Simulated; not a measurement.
Input and command of a plane-wave DFT calculation:

```yaml
crystal:
  lattice:
    - [6.095371605, 0.0, 0.0]
    - [-3.0476858024, 5.2787466555, 0.0]
    - [0.0, 0.0, 4.6772748327]
  atoms:
    - { symbol: Ca, position: [0.3333333333, 0.6666666667, 0.0] }
    - { symbol: Ca, position: [0.6666666667, 0.3333333333, 0.0] }
    - { symbol: Mg, position: [0.5, 0.0, 0.5] }
    - { symbol: Mg, position: [0.5, 0.5, 0.5] }
    - { symbol: Mg, position: [0.0, 0.5, 0.5] }
    - { symbol: Si, position: [0.0, 0.0, 0.0] }
basis:
  ecutwfc: 420
kpoints:
  mp_grid: { grid: [3, 3, 4] }
hamiltonian:
  xc: pbe
scf:
  occupations: { method: gaussian, width: 0.1 }
  lower_state_search: "off"
output:
  forces: true
  stress: true
  eigenvalues: true
relax:
  adjacent_minimum: "off"
  f_tol: 0.04
  max_steps: 70
  cell: { stress_tol: 0.4 }
```

```bash
dft run input.yaml --threads 1 --pin off --max-ram 2560MiB --backend cpu --events-out ev --progress --plain --runs-dir out
```

Processor: Arm Neoverse V1, 1 thread, on a host shared with other jobs.

Q: Estimate time, memory and problem size.

A: About 26 s on 1 thread of Arm Neoverse V1, on a shared host, peak memory 0.39 GiB. It solves 33 bands at 9 k points (the mesh reduced by symmetry) with about 3379 plane waves (on the last cell), in 47 SCF iterations over 9 ionic steps.
